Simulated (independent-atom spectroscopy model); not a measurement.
## Data sheet for Ho₂Ni₇ from an independent-atom model

Density 9.763 g/cm³ (from a DFT-relaxed cell); formula mass 741 g/mol; mass fractions Ho 44.5 %, Ni 55.5 %.

**Ion backscattering.** Simulated ion backscattering from a thin film (Rutherford cross sections with L'Ecuyer screening, mean atomic weights, no energy loss or resonances); ideal resolution, and atoms about as light as the ion give no peak.

Conditions: 1 MeV ⁴He ions, scattering angle 165°.

```tsv
energy (keV)	assignment	relative intensity	kinematic factor	cross section (b/sr)
764	Ni	61.8	0.7645	4.13
909	Ho	100.0	0.9090	23.4
```

**Neutron scattering length density.** Computed from tabulated neutron scattering lengths and cross sections; absorption goes as the wavelength, and magnetic scattering is left out. The tabulated length and coherent cross section of Ho come from different measurements.

Wavelength 4.75 Å.

| Item | Value |
| --- | --- |
| Scattering length density | 7.06 × 10⁻⁶ Å⁻² |
| Critical q | 0.0188 Å⁻¹ |
| Absorption coefficient | 3.37 cm⁻¹ |
| Incoherent coefficient | 0.295 cm⁻¹ |
| N × coherent cross section (no crystal structure) | 0.867 cm⁻¹ |
| 1/e length, absorption and incoherent | 2.73 mm |
| X-ray scattering length density at Cu Kα (rₑNΣf₁, Henke) | 62.1 × 10⁻⁶ Å⁻² |
